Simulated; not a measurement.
# From formation energies to a reaction energy: GaB3Sb4

These are results of an electronic-structure code, DFT PBE, scalar-relativistic, plane waves, PAW, not measurements. Settings: cutoff 420 eV, Γ-centred meshes spaced at most about 0.3 Å⁻¹, and about 0.25 Å⁻¹ or finer for metals (2π included), Gaussian smearing. No spin polarisation.

The zero of energy is the elements' standard structures at the same level; no fitted shifts are applied.

All energies are static (0 K, no zero-point motion). Spin–orbit coupling, which can matter for Sb, is left out.

A trial structure of GaB3Sb4 (reached from: Ga and B ordered on wurtzite sites; relaxed: space group P3m1 (No. 156), a = 3.847 Å, c = 12.977 Å) has a formation energy of 0.369 eV/atom. At its composition the lowest mixture among the elements and 3 reference phases computed alike (others may be missing) consists of these:

| phase | source | ΔE_f (eV/atom) |
| --- | --- | --- |
| B (solid) | element | 0.000 |
| Sb (solid) | element | -0.002 |
| GaSb (F-43m) | COD | -0.166 |

The lowest database cell of Sb (-0.002) lies slightly below the reference, hence the non-zero entry.

Task: Write the balanced decomposition and find its energy per atom, per formula unit and per mole of formula units.

Result: Balancing Ga, B and Sb gives GaB3Sb4 → 3 B + 3 Sb + GaSb. The left side holds 8 atoms, and the products take 3/8 (B), 3/8 (Sb) and 2/8 (GaSb) of them. The mixture therefore lies at 3/8 × (0.000) + 3/8 × (-0.002) + 2/8 × (-0.166) = -0.042 eV/atom. The reaction energy is -0.042 − (0.369) = -0.411 eV/atom. Times 8 atoms that is -3.288 eV per GaB3Sb4, and times 96.485 it is -317 kJ per mole of GaB3Sb4. Decomposition is downhill, so the trial structure is unstable against this mixture.
